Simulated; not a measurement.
Relaxed candidate structures of SiO2:

A. P4₂/mnm (No. 136), tP6, rutile type; a = b = 4.236 Å, c = 2.690 Å, α = β = γ = 90.00°; Si 2a (0.000, 0.000, 0.000); O 4g (0.193, 0.193, 0.500)

B. P3₂21 (No. 154), hP9; a = 5.0222 Å, b = 5.0222 Å, c = 5.5098 Å, α = 90.00°, β = 90.00°, γ = 120.00°; Si 3a (0.523, 0.523, 0.000); O 6c (0.255, 0.415, 0.205)

C. P4₁2₁2 (No. 92), tP12; a = b = 5.085 Å, c = 7.100 Å, α = β = γ = 90.00°; Si 4a (0.294, 0.294, 0.000); O 8b (0.241, 0.093, 0.174)

**Question.** Order them by energy per atom (lowest first) at the level PBE (plane waves to 420 eV, PAW, scalar-relativistic).

**Answer.** C (reference, the lowest of the structures calculated here), B (+7 meV/atom), A (+195 meV/atom)

**Question.** Give each candidate's band gap.

**Answer.** No candidate is metallic. A: 5.04 eV (no spin-orbit coupling); B: 5.68 eV (no spin-orbit coupling); C: 5.51 eV (no spin-orbit coupling).

 2 generated cells of layers, chains or molecules, poorly bound without dispersion, are left out. Each run could gain symmetry but not lose that of its start, so entries can be saddle points. From databases, or of a type measured for this composition: P4₂/mnm, tP6, rutile type; P3₂21, hP9 (α-quartz); P4₁2₁2, tP12 (α-cristobalite). At this level α-quartz, the stable form at ambient conditions, lies 7 meV/atom above α-cristobalite, so PBE misses the measured order of the two. Energies are at zero temperature and pressure, without zero-point motion. No spin polarisation in the result. Gaps of cells over 8 atoms come from the SCF mesh and high-symmetry points alone.
